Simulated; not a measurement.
# fluorite-structured RaCl₂: a workflow

Level of theory: DFT, PBE, scalar-relativistic, no spin polarisation; plane waves to 600 eV with PAW datasets, 8×8×8 k-mesh, Gaussian smearing of 0.05 eV; PAW files: the program's generated set soft_2.

The cell came from substitution into a structure type; whether the compound takes it is for experiment to say.

Starting cell:

```
Ra Cl
1.0
     0.00000    4.04116    4.04116
     4.04116    0.00000    4.04116
     4.04116    4.04116    0.00000
Ra Cl
1 2
Cartesian
  0.0000 0.0000 0.0000
  2.0206 2.0206 2.0206
  6.0617 6.0617 6.0617
```

The first steps of the search for zero pressure:

| run | level | k-mesh | kind | V (Å³/atom) | P (GPa) | gap on the mesh (eV) |
| --- | --- | --- | --- | --- | --- | --- |
| 1 | PBE | 8×8×8 | fixed cell | 44.00 | -3.4 | 4.43 |
| 2 | PBE | 8×8×8 | fixed cell | 43.01 | -3.2 | 4.51 |

(1) At which volume does PBE reach zero pressure?

Answer:

(1) 36.07 Å³/atom, about 18.0 % under the start.

The steps that followed:

| run | level | k-mesh | kind | V (Å³/atom) | P (GPa) | E − E(final) (meV/atom) | gap on the mesh (eV) |
| --- | --- | --- | --- | --- | --- | --- | --- |
| 3 | PBE | 8×8×8 | fixed cell | 40.86 | -2.5 | 42.2 | 4.68 |
| 4 | PBE | 8×8×8 | fixed cell | 38.81 | -1.7 | 15.2 | 4.86 |
| 5 | PBE | 8×8×8 | fixed cell | 36.87 | -0.6 | 1.4 | 5.04 |
| 6 | PBE | 8×8×8 | fixed cell | 36.07 | 0.0 | 0.0 | 5.12 |

The cell is relaxed to zero pressure at this level.

The final structure (symmetry read at 0.01 Å). The structure is cubic, space group Fm-3m (No. 225). Conventional cell: a = 7.565 Å, b = 7.565 Å, c = 7.565 Å, α = 90.00°, β = 90.00°, γ = 90.00°. Around Ra (site symmetry m-3m) lie 8 Cl at 3.28 Å. Around Cl (site symmetry -43m) lie 4 Ra at 3.28 Å. (Shells end 15 % past the nearest neighbour.)

```tsv
atom	site	symmetry	x	y	z
Ra	4a	m-3m	0.0000	0.0000	0.0000
Cl	8c	-43m	0.2500	0.7500	0.7500
```

- At the final geometry the gap, band path included, is 5.12 eV.
- The equation of state gives B0 = 27 GPa and B0′ = 4.7.
- The elastic tensor is positive definite (smallest eigenvalue 9.2 GPa).
- Against the elements' standard states, run alike and uncorrected, the formation energy is -2.57 eV/atom.
- The runs in the table took roughly 1.9 core-minutes.

**What lies behind the numbers.**

Formal charges Ra²⁺, Cl⁻ balance and leave closed shells on every ion, so a band insulator is expected, and the gap is 5.12 eV.

Bader charges against formal ones: Ra +1.63 (+2), Cl −0.82 (−1). The cations give up 82 % of the formal charge; Bader charges stay under formal ones because the anions' density reaches into the cations' basins, though a share this high marks a strongly ionic bond.

Semilocal functionals underestimate band gaps, commonly by a third or more. Scalar-relativistic only: spin–orbit splittings of the heavy atoms' levels are missing.
